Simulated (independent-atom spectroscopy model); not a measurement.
# Electron backscattering and penetration of Nd₃SiAgSe₇

Material: Nd₃SiAgSe₇, density 6.107 g/cm³ (from a DFT-relaxed cell). Monte Carlo simulation with 6000 electron tracks, free-atom Dirac elastic cross sections and the Joy-Luo stopping power; no straggling, secondaries or channelling.

Beam tilt 0° from the normal.

```
beam (keV)  backscatter coefficient  mean exit energy / beam energy  depth holding 99 % of tracks (nm)  median deposition depth (nm)  radius holding 90 % of exits (nm)
         3                     0.37                            0.71                                 87                            25                                 41
        10                     0.37                            0.72                                510                           150                                270
        15                     0.38                            0.73                               1000                           290                                530
```

Run: 1.1 s of CPU time on 1 thread of Intel(R) Xeon(R) Processor @ 2.60GHz (shared host), peak memory 0.87 GiB.
